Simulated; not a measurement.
Input file for the program:

Input:
```yaml
crystal:
  lattice:
    - [3.4049582872, 0.0, 0.0]
    - [-1.7024791436, 2.9785660359, 0.0]
    - [0.0, 0.0, 38.0]
  periodic: [true, true, false]
  atoms:
    - { symbol: S, position: [0.3333333333, 0.6666666667, 0.4246545934] }
    - { symbol: Zr, position: [0.6666666667, 0.3333333333, 0.4659798981] }
    - { symbol: N, position: [0.0, 0.0, 0.5] }
    - { symbol: Zr, position: [0.3333333333, 0.6666666667, 0.5340201019] }
    - { symbol: S, position: [0.6666666667, 0.3333333333, 0.5753454066] }
kpoints:
  mp_grid: { grid: [24, 24, 1] }
basis: { xc_grid: 2 }
hamiltonian:
  xc: pbe
  pseudopotentials: { kind: paw }
scf:
  occupations: { method: gaussian, width: 0.05 }
relax:
  f_tol: 0.005
  max_steps: 150
output:
  eigenvalues: true
  stress: true
  write_potential: true
  volumetric_format: []
```

Output (shortened):

```
WARN output.stress: scf.convergence.dr2_threshold = 2.5e-8 eV (the default of a walk held to its f_tol) is looser than the 5e-10 eV advised for a printed …
Relaxation: its limit of steps is 150 (relax.max_steps)
Pseudopotentials: kind: paw
Pseudopotential: S, paw, valence charge 6
Pseudopotential: Zr, paw, valence charge 12
Pseudopotential: N, paw, valence charge 5
Functional definition: PBE
Crystal: 5 atoms, lattice volume = 385.392 Å³
Basis set: ecut = 420 eV, 7519 PW (Γ), exchange–correlation on 48×48×512 points (8 copies of the dense FFT grid, shifted against one another)
Bands: 26, of which v1, the nominal top of the filled ones, is band 21 counted from 1 (20 counted from 0)
Symmetry: 4 space group operations
Space group: C2/m (ITA 12), of the structure as read, at distance tolerance 7.3e-5 Å
k-points: 157 of 576
Initial wavefunctions: pseudopotential atomic-orbital guess
Eigensolver: davidson
Functional: x = pbe(κ = 0.804, μ = 0.2195149727645171), c = pbe(β = 0.06672455060314922)
all-band conjugate gradients solve this SCF's bands
SCF 1 converged in 8 iterations: F = -10563.566320 eV  dr2 = 2.81e-10
relax step   1: F+E_penalty+E_count = -10563.56631969 eV  Δ(F+E_penalty+E_count) = +0.000e0 eV  max|allowed force component| = 1.028e-1 eV/Å  Δτ_max = 0.0000 Å  (8 SCF iters, dr2 threshold 6.25e-7 eV, accepted)
density extrapolation: transplant  |δρ|_rms = 1.769e-2 e/Å³  SAD shift = 7.705e-3 e/Å³
Crystal: 5 atoms, lattice volume = 385.392 Å³
Initial density: handed on by an earlier stage of this run
Initial wavefunctions: those handed on with the density
SCF 2 converged in 7 iterations: F = -10563.565675 eV  dr2 = 6.91e-10
relax step   2: F+E_penalty+E_count = -10563.56567487 eV  Δ(F+E_penalty+E_count) = +6.448e-4 eV  max|allowed force component| = 9.606e-2 eV/Å  Δτ_max = 0.0260 Å  (7 SCF iters, dr2 threshold 6.60e-7 eV, rejected (line search))
density extrapolation: transplant  |δρ|_rms = 1.764e-2 e/Å³  SAD shift = 5.003e-3 e/Å³
Crystal: 5 atoms, lattice volume = 385.392 Å³
SCF 3 converged in 5 iterations: F = -10563.567582 eV  dr2 = 6.74e-8
relax step   3: F+E_penalty+E_count = -10563.56758233 eV  Δ(F+E_penalty+E_count) = -1.263e-3 eV  max|allowed force component| = 2.694e-2 eV/Å  Δτ_max = 0.0115 Å  (5 SCF iters, dr2 threshold 1.00e-7 eV, accepted)
density extrapolation: transplant  |δρ|_rms = 1.766e-2 e/Å³  SAD shift = 1.252e-3 e/Å³
Crystal: 5 atoms, lattice volume = 385.392 Å³
SCF 4 converged in 4 iterations: F = -10563.567669 eV  dr2 = 6.50e-9
relax step   4: F+E_penalty+E_count = -10563.56766878 eV  Δ(F+E_penalty+E_count) = -8.645e-5 eV  max|allowed force component| = 1.397e-2 eV/Å  Δτ_max = 0.0024 Å  (4 SCF iters, accepted)
density extrapolation: transplant  |δρ|_rms = 1.766e-2 e/Å³  SAD shift = 9.837e-4 e/Å³
Crystal: 5 atoms, lattice volume = 385.392 Å³
SCF 5 converged in 4 iterations: F = -10563.567700 eV  dr2 = 3.25e-9
relax step   5: F+E_penalty+E_count = -10563.56770014 eV  Δ(F+E_penalty+E_count) = -3.136e-5 eV  max|allowed force component| = 1.877e-4 eV/Å  Δτ_max = 0.0019 Å  (4 SCF iters, accepted)
SCF converged after 4 iterations
Stability not checked: this state was not tested for a lower state beside it, because too few of the mixer's solves of this state at the end of the SCF gave a …
Free energy (F): -10563.567700 eV
Harris-Foulkes:  -10563.567700 eV  (|F-HF|=3.17e-8)
Internal energy: -10563.565431 eV  (E = F + TS)
E sigma→0 (E₀):  -10563.566565 eV
Entropy (-TS):   -0.002269 eV (-0.454 meV/atom)
Fermi energy:    -5.792908 eV
--- Per-component energies (eV) ---
  E_band       = -900.455889
  E_kinetic    = 1012.476660
  E_local      = -111056.999341  (includes V_loc(G=0)·N_el)
  E_nonlocal   = 258.383034
  E_hartree    = 54855.171014
  E_xc         = -580.778131
  E_vxc        = -637.223193  (∫ρ·V_xc dr)
  E_paw        = -7234.164259  (= ΣΔE_a)
  E_vpaw       = -187.435498  (= ΣTr[D̂ρ^β])
  E_aug_tail   = 0.000140  (compensation charges beyond the density's cutoff)
  E_ewald      = 52182.345452
  E_smearing   = -0.002269  (= −TS)
  E_closure    =  0.000000  (closes the sum)
  Σ components = -10563.567700   (vs F -10563.567700, Δ=0.00e0)
--- Forces (eV/Å), atoms counted from 1 ---
  atom   1  S      0.00000000     0.00007395     0.00004931
  atom   2  Zr     0.00000000    -0.00018774    -0.00001322
  atom   3  N      0.00000000     0.00000000     0.00000000
  atom   4  Zr     0.00000000     0.00018774     0.00001322
  atom   5  S      0.00000000    -0.00007395    -0.00004931
  max |Σ_I F_I| component: 0.0 eV/Å
--- 2D stress c σ (N/m, compression-positive) ---
        1.869297       0.000000       0.000000
        0.000000       0.492966       0.000000
        0.000000       0.000000       0.000000
  P = ½ c Tr σ = 1.1811 N/m
  The stress holds the Pulay correction. Without it, at fixed plane waves: P = 1.0799 N/m
  The stress includes an estimate of the error left by incomplete SCF convergence (largest component -0.0001 N/m; it does not cover the PAW one-centre terms).
--- Band table (eV; the first three rows and the last of 157) ---
  k-point 0: bands = ["-55.0211", "-54.9574", "-33.3823", "-32.9018", "-32.8836", "-32.8722", "-32.8246", "-32.8171", "-20.6453", "-18.5222", "-18.2441", "-11.6216", "-10.2879", "-10.2398", "-9.3308", "-7.6678", "-7.5937", "-7.5073", "-6.4711", "-6.4024", …
  k-point 1: bands = ["-55.0201", "-54.9569", "-33.3793", "-32.9177", "-32.8767", "-32.8751", "-32.8325", "-32.8178", "-20.6310", "-18.5091", "-18.2441", "-11.5924", "-10.3386", "-10.2310", "-9.2575", "-7.9732", "-7.5056", "-7.3464", "-6.6482", "-6.4824", …
  k-point 2: bands = ["-55.0171", "-54.9553", "-33.3707", "-32.9502", "-32.8833", "-32.8722", "-32.8536", "-32.8201", "-20.5902", "-18.4710", "-18.2425", "-11.5070", "-10.4509", "-10.2063", "-9.0836", "-8.3313", "-7.5043", "-7.1644", "-7.0560", "-6.6594", …
  k-point 156: bands = ["-54.9519", "-54.9308", "-33.3640", "-33.2924", "-33.1460", "-33.0152", "-32.9934", "-32.8793", "-20.1615", "-17.7025", "-17.6804", "-11.1678", "-10.4687", "-10.1813", "-9.7598", "-9.5061", "-8.6870", "-8.6059", "-8.2547", "-8.0471", …
  band table: 26 of 26 bands, residual norms ≤ 1.0e-3 eV
--- Relaxed structure (5 steps of the walk, 4 accepted, 0 SCFs on fresh bases) ---
  F+E_penalty+E_count = -10563.56770014 eV   max|allowed force component| = 1.877e-4 eV/Å
  cell:  # Å, volume = 385.3919 Å³
    - [3.4049582872, 0.0, 0.0]
    - [-1.7024791436, 2.9785660359, 0.0]
    - [0.0, 0.0, 38.0]
  atoms:
    - { symbol: S, position: [0.33387871369621863, 0.6677574273924374, 0.42437661650012404] }
    - { symbol: Zr, position: [0.6656821705866849, 0.3313643411733697, 0.46590130804135554] }
    - { symbol: N, position: [4.549356072181275e-122, 0.0, 0.5] }
    - { symbol: Zr, position: [0.3343178294133151, 0.6686356588266303, 0.5340986919586446] }
    - { symbol: S, position: [0.6661212863037813, 0.3322425726075626, 0.5756233834998761] }
```

Cost: roughly 10 core-minutes on shared cores.

This run is a variant of the relaxed cell: strain -1 % along x, +0 % along y, atoms relaxed.

The layer was typed in or built on a layer type; whether it exists free-standing was not checked. The strain lowers the hexagonal layer's symmetry to C2/m. The strained cell was held fixed while the atoms relaxed.

Potentials: the later of the program's two PAW sets.

The program is a plane-wave DFT code.
